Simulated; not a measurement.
SnC (zinc blende, F-43m) at seven volumes, PBE (plane waves, PAW), scaled uniformly. One row is withheld.

| V (Å³/atom) | P (GPa) | gap on the k-mesh (eV) |
|---|---|---|
| 14.980 | 14.41 | 1.14 |
| 15.474 | ? | ? |
| 15.968 | 4.01 | 0.79 |
| 16.461 | 0.00 | 0.62 |
| 16.955 | -3.38 | 0.44 |
| 17.449 | -6.22 | 0.27 |
| 17.943 | -8.60 | 0.10 |

**Question.** Fit the shown pressures and predict the withheld one.

**Answer.** P = (3/2)B₀(x^(7/2) − x^(5/2))[1 + (3/4)(B′ − 4)(x − 1)] with x = (V₀/V)^(2/3). Least squares on the six rows gives V₀ = 16.461 Å³/atom, B₀ = 122 GPa, B′ = 4.71. At V = 15.474, x = 1.0421 and P = 8.73 GPa. The run itself gave 8.77 GPa.

**Question.** Do the same for the gap.

**Answer.** A parabola in y = ln(V/V₀) gives E_g = 0.62 + (-5.8)y + (-2)y² eV; at y = -0.0618 that is 0.97 eV. The run gave 0.96 eV.

The start of the workflow was typed in or built on a structure type; neither database checked (COD, Materials Project) lists it. Its standing as an ambient phase is unchecked. The PBE relaxation kept the symmetry of its start; its stability against distortions is not shown here. Its formation energy is positive at this level, so the cell may be metastable or incomplete. Spin–orbit coupling is left out wherever it is not named.

Potentials: the earlier of the program's two PAW sets.
